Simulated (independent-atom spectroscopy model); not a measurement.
Ion backscattering of Sm₃BS₃O₃

Material: Sm₃BS₃O₃, density 5.697 g/cm³ (from a DFT-relaxed cell). Calculated for a thin film: kinematic factor at the mean atomic weight, Rutherford cross section in the laboratory frame with L'Ecuyer screening, area = atoms × cross section. Energy loss, isotope splitting and nuclear resonances are left out, resolution is ideal, and atoms about as light as the ion give no peak.

Input settings:

```yaml
task: "rbs"
elements: ["Sm", "B", "S", "O"]
counts: [3, 1, 3, 3]
density: 5.697   # g/cm^3
ion: "H"
ion_energy: 0.3   # MeV
scattering_angle: 120   # deg
```

Conditions: 0.3 MeV ¹H ions, scattering angle 120°.

```
energy (keV)  assignment  relative intensity  kinematic factor  cross section (b/sr)
       226.6           B                0.22            0.7554                 0.633
       248.3           O                 1.7            0.8277                  1.63
       273.0           S                 6.9            0.9100                  6.50
       294.0          Sm               100.0            0.9801                  94.4
```

Question: How do the shares of the listed intensity compare with the atomic fractions?

Answer: Sm: 91.9 % of the intensity, 30.0 % of the atoms; S: 6.3 % of the intensity, 30.0 % of the atoms; O: 1.6 % of the intensity, 30.0 % of the atoms; B: 0.2 % of the intensity, 10.0 % of the atoms. The Rutherford cross section grows roughly as Z².
